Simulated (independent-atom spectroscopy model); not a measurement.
# X-ray reflectivity of IrO₂ / SiC

Simulated: specular X-ray reflectivity by Parratt recursion with Névot-Croce roughness and Henke factors; no beam divergence or background; θ is the grazing angle of incidence, not 2θ. Photon energy 6930.3 eV; layers from the top.

```tsv
layer	density (g/cm³)	thickness (nm)	roughness of its top (nm)
IrO₂	9.97	5.35	0.84
SiC	3.21	substrate	0.16
```

| θ (°) | log₁₀ R |
| --- | --- |
| 0.1 | -0.02 |
| 0.15 | -0.03 |
| 0.2 | -0.04 |
| 0.25 | -0.06 |
| 0.3 | -0.11 |
| 0.35 | -0.27 |
| 0.4 | -0.40 |
| 0.45 | -0.52 |
| 0.5 | -0.66 |
| 0.55 | -0.81 |
| 0.6 | -0.97 |
| 0.65 | -1.15 |
| 0.7 | -1.35 |
| 0.75 | -1.56 |
| 0.8 | -1.80 |
| 0.85 | -2.07 |
| 0.9 | -2.39 |
| 0.95 | -2.79 |
| 1 | -3.34 |
| 1.05 | -4.38 |
| 1.1 | -4.57 |
| 1.15 | -3.72 |
| 1.2 | -3.41 |
| 1.25 | -3.25 |
| 1.3 | -3.17 |
| 1.35 | -3.15 |
| 1.4 | -3.16 |
| 1.45 | -3.20 |
| 1.5 | -3.27 |
| 1.55 | -3.36 |
| 1.6 | -3.47 |
| 1.65 | -3.59 |
| 1.7 | -3.74 |
| 1.75 | -3.90 |
| 1.8 | -4.06 |
| 1.85 | -4.22 |
| 1.9 | -4.34 |
| 1.95 | -4.42 |
| 2 | -4.44 |
| 2.05 | -4.44 |

The reflectivity stays below one half from 0.4° on. Away from its ends the grid shows 1 minimum deeper than 0.02 in log₁₀ R, and log₁₀ R is -4.4 at 2.05°.
